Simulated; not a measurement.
B (simple rhombohedral, space group No. 166) at seven volumes, DFT-PBE with PAW potentials, shape and atoms relaxed at each. One row is withheld.

```tsv
V (Å³/atom)	P (GPa)
5.824	25.65
6.016	15.75
6.208	7.53
6.400	0.01
6.592	-6.61
6.784	-12.39
6.976	?
```

Problem. Fit the shown pressures and predict the withheld one.

Solution. P = (3/2)B₀(x^(7/2) − x^(5/2))[1 + (3/4)(B′ − 4)(x − 1)] with x = (V₀/V)^(2/3). Least squares on the six rows gives V₀ = 6.399 Å³/atom, B₀ = 233 GPa, B′ = 3.27. At V = 6.976, x = 0.9441 and P = -17.45 GPa. The run itself gave -17.35 GPa.

Space group R-3m (simple rhombohedral). A made-up cell: these elements were put on the sites of a structure type. Its sites differ from those of the usual phase in this space group: another stacking or structure type. The PBE relaxation kept the symmetry of its start; its stability against distortions is not shown here. The volume moved by -34 % from the start of the relaxation.

Potentials: the later of the program's two PAW sets.
